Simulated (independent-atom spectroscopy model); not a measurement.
X-ray reflectivity of WS₂ / CuO / TiSi₂ / Al₂O₃

Simulated: specular X-ray reflectivity by Parratt recursion with Névot-Croce roughness and Henke factors; no beam divergence or background; θ is the grazing angle of incidence, not 2θ. Photon energy 8047.8 eV; layers from the top.

```
layer  density (g/cm³)  thickness (nm)  roughness of its top (nm)
  WS₂             6.85            10.2                       0.64
  CuO             5.95            15.4                       0.17
TiSi₂             3.92            1.97                       0.66
Al₂O₃             3.95       substrate                       0.21
```

(θ (°), log₁₀ R): (0.090, -0.02), (0.130, -0.02), (0.170, -0.03), (0.210, -0.05), (0.250, -0.06), (0.290, -0.09), (0.330, -0.21), (0.370, -0.90), (0.410, -0.88), (0.450, -1.26), (0.490, -1.81), (0.530, -1.70), (0.570, -1.94), (0.610, -2.52), (0.650, -2.30), (0.690, -2.22), (0.730, -2.52), (0.770, -2.86), (0.810, -2.68), (0.850, -2.70), (0.890, -3.10), (0.930, -3.54), (0.970, -3.25), (1.010, -3.24), (1.050, -3.58), (1.090, -3.76), (1.130, -3.49), (1.170, -3.47), (1.210, -3.77), (1.250, -4.14), (1.290, -4.03), (1.330, -4.02), (1.370, -4.35), (1.410, -4.75), (1.450, -4.44), (1.490, -4.31), (1.530, -4.47), (1.570, -4.69), (1.610, -4.65), (1.650, -4.62)

The reflectivity stays below one half from 0.37° on. Away from its ends the grid shows 9 minima deeper than 0.02 in log₁₀ R, and log₁₀ R is -4.6 at 1.65°.
